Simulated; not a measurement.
SiGe:
```xyz
4
Lattice="3.9107 0.0000 0.0000 -1.9553 3.3868 0.0000 0.0000 0.0000 6.4534" Properties=species:S:1:pos:R:3 pbc="T T T"
Si     1.9553     1.1289     5.6444
Si     0.0000     2.2578     2.4177
Ge     1.9553     1.1289     3.2291
Ge     0.0000     2.2578     0.0024
```

Relaxed with HSE06.

Give the Bader charges and basin volumes of the independent atoms, DFT-HSE06 with PAW potentials.



```tsv
atom	Bader charge (e)	Bader volume (Å³)
Si1	+0.28	19.6
Ge3	-0.28	23.1
```

Space group P6_3mc (wurtzite). The workflow started from a Materials Project entry (that database holds measured and hypothetical structures alike); the Crystallography Open Database copy checked does not list it. Its standing as an ambient phase is unchecked. The cell was relaxed with HSE06 under the symmetry of its start; whether a distortion lowers the energy is not shown.

Potentials: the earlier of the program's two PAW sets. The files were generated under PBE; for other functionals the program regenerates the frozen cores, and for LDA and PBEsol the local potential too.
